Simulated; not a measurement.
W₂CTe₂:
```xyz
5
Lattice="3.2508 0.0000 0.0000 -1.6254 2.8153 0.0000 0.0000 0.0000 39.0000" Properties=species:S:1:pos:R:3 pbc="T T F"
Te     0.0000     0.0000    16.3116
W      1.6254     0.9384    18.3315
C      0.0000     0.0000    19.5000
W      0.0000     1.8769    20.6685
Te     0.0000     0.0000    22.6884
```
The layer is periodic in x and y and isolated along z.

Relaxed with r²SCAN+D4. Special points in fractions of this cell's reciprocal vectors: Γ (0.000, 0.000, 0.000); M (0.500, 0.000, 0.000); K (0.333, 0.333, 0.000).

Problem. List the band energies nearest the Fermi level at these points for plane-wave PAW r²SCAN+D4 with spin–orbit coupling.

Solution. In eV from the Fermi level; about four levels below and three above (degenerate sets whole), none deeper than 8.9 eV; points with the same levels are listed once.

| k | below | above |
|---|---|---|
| Γ | -0.57 -0.57 -0.44 -0.44 | 2.08 2.08 2.61 2.61 |
| M | -1.96 -1.96 -1.28 -1.28 | 0.65 0.65 0.93 0.93 |
| K | -1.84 -1.84 -1.54 -1.54 | 0.68 0.68 0.71 0.71 |

Space group P-3m1 (M2XT2 MXene (hcp sites)-type). The layer was typed in or built on a layer type; whether it exists free-standing was not checked. The r²SCAN+D4 relaxation kept the symmetry of its start; whether a distortion lowers the energy is not shown. No spin polarisation was allowed.

Potentials: the later of the program's two PAW sets.
